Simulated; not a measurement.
Problem. KMgH3 (cubic perovskite, Pm-3m) is relaxed with the unnamed program at the r²SCAN level (PAW). What lattice parameters of the conventional cell result?

Solution. a = 3.992 Å.

Problem. Is it a metal or does it have a gap at this level?

Solution. A gap of 3.20 eV, indirect.

The workflow started from a Materials Project entry (that database holds measured and hypothetical structures alike); the Crystallography Open Database files this formula in space group No. 221, but the cells were not matched. Whether it is the stable phase at ambient conditions was not checked. The cell was relaxed with r²SCAN under the symmetry of its start; whether a distortion lowers the energy is not shown.

Potentials: the later of the program's two PAW sets.
